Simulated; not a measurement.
An input:

Input:
```yaml
crystal:
  lattice:
    - [2.7936848318, 0.0, 0.0]
    - [0.0, 2.7936848318, 0.0]
    - [0.0, 0.0, 2.7936848318]
  atoms:
    - { symbol: Al, position: [0.0, 0.0, 0.0] }
    - { symbol: Co, position: [0.5, 0.5, 0.5] }
kpoints:
  mp_grid: { grid: [15, 15, 15] }
basis: { xc_grid: 2 }
hamiltonian:
  xc: lda
  pseudopotentials: { paw: { folder: ./paw }, kind: paw }
scf:
  occupations: { method: gaussian, width: 0.1 }
relax:
  f_tol: 0.002
  max_steps: 60
  cell: { stress_tol: 0.03 }
output: { eigenvalues: true }
```

Problem. How many symmetry operations and irreducible k-points will the run report?

Solution. 48 operations, 120 of 3375 k-points.

Problem. With a cutoff of 420 eV, how many plane waves at Γ?

Solution. 437.

It took around 5 core-seconds (rough) on shared server cores.

Space group Pm-3m (CsCl type). The LDA relaxation kept the symmetry of its start. No spin polarisation was allowed.

Potentials: the earlier of the program's two PAW sets. The files were generated under PBE; for other functionals the program regenerates the frozen cores, and for LDA and PBEsol the local potential too.

The program is a plane-wave DFT code.
